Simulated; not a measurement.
Input file for the program:

Input:
```yaml
crystal:
  lattice:
    - [0.0, 2.715, 2.715]
    - [2.715, 0.0, 2.715]
    - [2.715, 2.715, 0.0]
  atoms:
    - { symbol: Si, position: [0.5, 0.5, 0.5] }
    - { symbol: Si, position: [0.75, 0.75, 0.75] }
kpoints:
  mp_grid: { grid: [8, 8, 8] }
basis: { xc_grid: 2 }
hamiltonian:
  xc: lda
  pseudopotentials: { paw: { folder: ./paw }, kind: paw }
scf:
  occupations: { method: gaussian, width: 0.05 }
relax:
  f_tol: 0.02
  max_steps: 150
  cell: {}
output: { eigenvalues: true }
```

Output (shortened):

```
Pseudopotential: Si, paw, valence charge 4
Functional definition: SPW92
Crystal: 2 atoms, lattice volume = 40.026 Å³
Basis set: ecut = 420 eV, 749 PW (Γ), exchange–correlation on 54×54×54 points (8 copies of the dense FFT grid, shifted against one another)
Bands: 8, of which v1, the nominal top of the filled ones, is band 4 counted from 1 (3 counted from 0)
Symmetry: 48 space group operations
Space group: Fd-3m (ITA 227), of the structure as read, at distance tolerance 3.4e-5 Å
k-points: 29 of 512
SCF iter   1: F=—  HF=-1217.552851 eV  |F-HF|=—  |Δ(HF+E_count)|=         —  Δρ=4.62e-2  dr2=8.12e-1  ethr=3.10e-3  ⟨swp⟩=6.4  Hψ=2225  notcnv=0
preconditioner: auto → none
SCF iter   2: F=—  HF=-1217.325236 eV  |F-HF|=—  |Δ(HF+E_count)|=   2.28e-1  Δρ=1.92e-2  dr2=1.17e-1  ethr=3.10e-3  ⟨swp⟩=2.8  Hψ=646  notcnv=0
SCF iter   3: F=—  HF=-1217.293736 eV  |F-HF|=—  |Δ(HF+E_count)|=   3.15e-2  Δρ=1.67e-3  dr2=7.59e-4  ethr=1.47e-3  ⟨swp⟩=3.0  Hψ=432  notcnv=0
SCF iter   4: F=—  HF=-1217.293667 eV  |F-HF|=—  |Δ(HF+E_count)|=   6.90e-5  Δρ=5.90e-5  dr2=1.11e-6  ethr=9.49e-6  ⟨swp⟩=2.3  Hψ=352  notcnv=0
SCF iter   5: F=—  HF=-1217.293669 eV  |F-HF|=—  |Δ(HF+E_count)|=   1.90e-6  Δρ=1.49e-5  dr2=6.43e-8  ethr=1.25e-9  ⟨swp⟩=7.3  Hψ=1469  notcnv=0
SCF iter   6: F=-1217.293669 eV  HF=-1217.293669 eV  |F-HF|=7.21e-11  |Δ(HF+E_count)|=   8.01e-9  Δρ=7.09e-7  dr2=8.04e-11  ethr=8.04e-10  ⟨swp⟩=2.1  Hψ=816  notcnv=0
SCF 1 converged in 6 iterations: F = -1217.293669 eV  dr2 = 8.04e-11
relax step   1: F+E_penalty+E_count = -1217.29366873 eV  Δ(F+E_penalty+E_count) = +0.000e0 eV  max|allowed force component| = 1.099e-17 eV/Å  Δτ_max = 0.0000 Å  P = -1.456 GPa  Ω = 40.026 Å³  (6 SCF iters, dr2 threshold 1.00e-7 eV, accepted)
Crystal: 2 atoms, lattice volume = 39.557 Å³
iter 1 solved again at ethr=3.68e-6 eV; its pass at ethr=3.10e-3 eV (dr2=2.94e-4 eV) is discarded
SCF iter   1: F=—  HF=-1217.296494 eV  |F-HF|=—  |Δ(HF+E_count)|=         —  Δρ=7.51e-4  dr2=3.20e-4  ethr=3.68e-6  ⟨swp⟩=2.3  Hψ=2257  notcnv=0
preconditioner: auto → none
SCF iter   2: F=—  HF=-1217.296374 eV  |F-HF|=—  |Δ(HF+E_count)|=   1.20e-4  Δρ=2.69e-4  dr2=3.51e-5  ethr=3.68e-6  ⟨swp⟩=2.0  Hψ=335  notcnv=0
SCF iter   3: F=—  HF=-1217.296360 eV  |F-HF|=—  |Δ(HF+E_count)|=   1.46e-5  Δρ=3.11e-5  dr2=2.85e-7  ethr=4.38e-7  ⟨swp⟩=2.0  Hψ=348  notcnv=0
SCF iter   4: F=-1217.296360 eV  HF=-1217.296360 eV  |F-HF|=9.80e-11  |Δ(HF+E_count)|=   6.49e-8  Δρ=1.27e-6  dr2=5.86e-10  ethr=2.50e-9  ⟨swp⟩=5.3  Hψ=1266  notcnv=0
SCF 2 converged in 4 iterations: F = -1217.296360 eV  dr2 = 5.86e-10
relax step   2: F+E_penalty+E_count = -1217.29635955 eV  Δ(F+E_penalty+E_count) = -2.691e-3 eV  max|allowed force component| = 1.156e-16 eV/Å  Δτ_max = 0.0000 Å  P = -0.363 GPa  Ω = 39.557 Å³  energy of the carried Pulay correction = +1.567e-5 eV  (4 SCF …
Crystal: 2 atoms, lattice volume = 39.404 Å³
iter 1 solved again at ethr=4.08e-7 eV; its pass at ethr=3.10e-3 eV (dr2=3.26e-5 eV) is discarded
SCF iter   1: F=—  HF=-1217.296549 eV  |F-HF|=—  |Δ(HF+E_count)|=         —  Δρ=2.49e-4  dr2=3.53e-5  ethr=4.08e-7  ⟨swp⟩=2.1  Hψ=2219  notcnv=0
preconditioner: auto → none
SCF iter   2: F=—  HF=-1217.296536 eV  |F-HF|=—  |Δ(HF+E_count)|=   1.32e-5  Δρ=8.93e-5  dr2=3.87e-6  ethr=4.08e-7  ⟨swp⟩=2.0  Hψ=334  notcnv=0
SCF iter   3: F=-1217.296534 eV  HF=-1217.296534 eV  |F-HF|=9.85e-9  |Δ(HF+E_count)|=   1.52e-6  Δρ=1.03e-5  dr2=3.10e-8  ethr=2.50e-9  ⟨swp⟩=4.0  Hψ=1225  notcnv=0
SCF 3 converged in 3 iterations: F = -1217.296534 eV  dr2 = 3.10e-8
relax step   3: F+E_penalty+E_count = -1217.29653400 eV  Δ(F+E_penalty+E_count) = -1.745e-4 eV  max|allowed force component| = 8.674e-18 eV/Å  Δτ_max = 0.0000 Å  P = +0.009 GPa  Ω = 39.404 Å³  energy of the carried Pulay correction = +2.083e-5 eV  (3 SCF …
Crystal: 2 atoms, lattice volume = 39.404 Å³
iter 1 solved again at ethr=1.50e-7 eV; its pass at ethr=3.10e-3 eV (dr2=1.20e-5 eV) is discarded
SCF iter   1: F=—  HF=-1217.296513 eV  |F-HF|=—  |Δ(HF+E_count)|=         —  Δρ=1.14e-5  dr2=3.23e-8  ethr=1.50e-7  ⟨swp⟩=3.2  Hψ=2953  notcnv=0
preconditioner: auto → none
SCF iter   2: F=—  HF=-1217.296512 eV  |F-HF|=—  |Δ(HF+E_count)|=   5.44e-7  Δρ=5.67e-6  dr2=7.84e-9  ethr=4.03e-10  ⟨swp⟩=2.4  Hψ=334  notcnv=0
SCF iter   3: F=—  HF=-1217.296512 eV  |F-HF|=—  |Δ(HF+E_count)|=  2.37e-10  Δρ=2.86e-7  dr2=2.21e-11  ethr=9.80e-11  ⟨swp⟩=2.0  Hψ=295  notcnv=0
SCF iter   4: F=-1217.296512 eV  HF=-1217.296512 eV  |F-HF|=4.55e-13  |Δ(HF+E_count)|=  9.09e-13  Δρ=8.78e-8  dr2=1.53e-12  ethr=1.00e-12  ⟨swp⟩=6.9  Hψ=1175  notcnv=0
SCF 4 converged in 4 iterations: F = -1217.296512 eV  dr2 = 1.53e-12
relax step   4: F+E_penalty+E_count = -1217.29651210 eV  Δ(F+E_penalty+E_count) = +2.190e-5 eV  max|allowed force component| = 1.735e-17 eV/Å  Δτ_max = 0.0000 Å  P = +0.009 GPa  Ω = 39.404 Å³  stress off target by 9.28e-3 GPa  SCF on the basis re-selected at …
basis re-selected at this cell: Δ(F+E_penalty+E_count) = +2.190e-5 eV, ΔP =  0.000 GPa vs the last step
the relaxation is at rest under the 48 symmetry operations that the run kept from its start: a minimum is not shown …
SCF converged after 4 iterations
Stability not checked: this state was not tested for a lower state beside it, because too few of the mixer's solves of this state at the end of the SCF gave a …
Free energy (F): -1217.296512 eV
Harris-Foulkes:  -1217.296512 eV  (|F-HF|=4.55e-13)
Internal energy: -1217.296512 eV  (E = F + TS)
E sigma→0 (E₀):  -1217.296512 eV
Fermi energy:    6.455733 eV
--- Per-component energies (eV) ---
  E_band       = 8.720225
  E_kinetic    = 81.902346
  E_local      = -49.931891  (includes V_loc(G=0)·N_el)
  E_nonlocal   = 47.884065
  E_hartree    = 14.702845
  E_xc         = -112.224919
  E_vxc        = -96.371881  (∫ρ·V_xc dr)
  E_paw        = -970.041314  (= ΣΔE_a)
  E_vpaw       = -4.168178  (= ΣTr[D̂ρ^β])
  E_aug_tail   = 0.000073  (compensation charges beyond the density's cutoff)
  E_ewald      = -229.756379
  E_core_change = 0.168662  (= ΣΔE_core)
  E_smearing   =  0.000000  (= −TS)
  E_closure    =  0.000000  (closes the sum)
  Σ components = -1217.296512   (vs F -1217.296512, Δ=0.00e0)
  [band-id]    e_kinetic+e_local+e_nonlocal+2·e_hartree+e_vxc+e_vpaw+e_augmentation_tail = 8.720223   (vs E_band 8.720225, Δ=-1.09e-6)
--- Forces (eV/Å), atoms counted from 1 ---
  atom   1  Si     0.00000000     0.00000000     0.00000000
  atom   2  Si     0.00000000     0.00000000     0.00000000
  max |Σ_I F_I| component: 2.78e-17 eV/Å
--- Stress (GPa, compression-positive) ---
        0.009276       0.000000       0.000000
        0.000000       0.009276       0.000000
        0.000000       0.000000       0.009276
  P = ⅓ Tr σ = 0.0093 GPa (0.093 kbar)
--- Band table (eV; the first three rows and the last of 29) ---
  k-point 0: bands = ["-5.8662", "6.2116", "6.2116", "6.2116", "8.7433", "8.7433", "8.7433", "9.5787"]
  k-point 1: bands = ["-5.6592", "4.5908", "5.9171", "5.9171", "8.6746", "9.1738", "9.1738", "10.9184"]
  k-point 2: bands = ["-5.0548", "2.2339", "5.4413", "5.4413", "8.1877", "9.6893", "9.6893", "13.0937"]
  k-point 28: bands = ["-1.4906", "-1.4906", "2.2638", "2.2638", "10.3955", "10.3955", "11.1894", "11.1894"]
--- Relaxed structure (3 steps of the walk, 3 accepted, 1 SCFs on fresh bases) ---
  F+E_penalty+E_count = -1217.29651210 eV   max|allowed force component| = 1.735e-17 eV/Å   (the final SCF, on the basis selected at the relaxed cell)
  cell:  # Å, volume = 39.4044 Å³
    - [0.0, 2.7008775995491745, 2.7008775995491745]
    - [2.7008775995491745, 0.0, 2.7008775995491745]
    - [2.7008775995491745, 2.7008775995491745, 0.0]
  atoms:
    - { symbol: Si, position: [0.5, 0.5, 0.5] }
    - { symbol: Si, position: [0.75, 0.75, 0.75] }
```

Cost: around 3.0 core-seconds (rough) on shared cores.

The LDA relaxation kept the symmetry of its start.

Potentials: the earlier of the program's two PAW sets. The files were generated under PBE; for other functionals the program regenerates the frozen cores, and for LDA and PBEsol the local potential too.

The program is a plane-wave DFT code.
